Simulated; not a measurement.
Rigid (001) slab of P, space group Cmce (No. 64):

```yaml
crystal:
  lattice:
    - [3.31741, 0.00000, 0.00000]
    - [-1.65871, 5.14536, 0.00000]
    - [0.00000, 0.00000, 24.78262]
  atoms:
    - { symbol: P, position: [0.89472, 0.78943, 0.34298] }
    - { symbol: P, position: [0.39472, 0.78943, 0.40298] }
    - { symbol: P, position: [0.60528, 0.21057, 0.42766] }
    - { symbol: P, position: [0.10528, 0.21057, 0.48766] }
    - { symbol: P, position: [0.88666, 0.77275, 0.49545] }
    - { symbol: P, position: [0.35367, 0.70662, 0.55422] }
    - { symbol: P, position: [0.55897, 0.11686, 0.58513] }
    - { symbol: P, position: [0.08937, 0.17785, 0.63920] }
```

These are results of an electronic-structure code, DFT PBEsol, scalar-relativistic, plane waves, PAW, not measurements. Settings: cutoff 420 eV, Γ-centred mesh 9×6×1 on the computed 9-atom cell, Gaussian smearing of 0.10 eV; no spin polarisation. The cell repeats along c with a dipole correction in the vacuum.

An adatom of F is held over the places (i/4, j/4) of the 1×1 surface cell, counted from the highest atom (P), and only its height relaxes; one adatom per 17.1 Å². 

Heights over the highest slab atom in Å:

| i | j=0 | j=1 | j=2 | j=3 |
| --- | --- | --- | --- | --- |
| 0 | 1.62 | 0.81 | -0.39 | 0.95 |
| 1 | 1.45 | 0.81 | -0.29 | 0.86 |
| 2 | 1.29 | 0.45 | -0.39 | 0.86 |
| 3 | 1.45 | 0.45 | -0.26 | 0.95 |

(1) Among these places, where is the adatom most and least stable, and how far apart in energy?

Spin polarisation was left out, and a magnetic state may lie lower.

Answers

(1) Lowest at (i, j) = (0, 3), (3, 3); highest at (1, 2), 1.91 eV above. All energies in eV:

| i | j=0 | j=1 | j=2 | j=3 |
| --- | --- | --- | --- | --- |
| 0 | 0.95 | 0.89 | 1.68 | 0.00 |
| 1 | 1.13 | 0.89 | 1.91 | 1.20 |
| 2 | 1.80 | 1.24 | 1.68 | 1.20 |
| 3 | 1.13 | 1.23 | 1.57 | 0.00 |

Wall times, where recorded: PBEsol cell relaxation (4 atoms), 65 s; PBEsol relaxation (9 runs, 8 to 9 atoms), 1.7 to 13 min each. They ran on one thread of various Arm Neoverse and Intel Xeon processors. Launch command: `dft run input.yaml --threads 1 --pin off --max-ram 2560MiB --backend cpu --events-out ev --progress --plain --runs-dir out`. Each time covers all that its run computed. The hosts were shared, so the times are rough. The program was a development build.
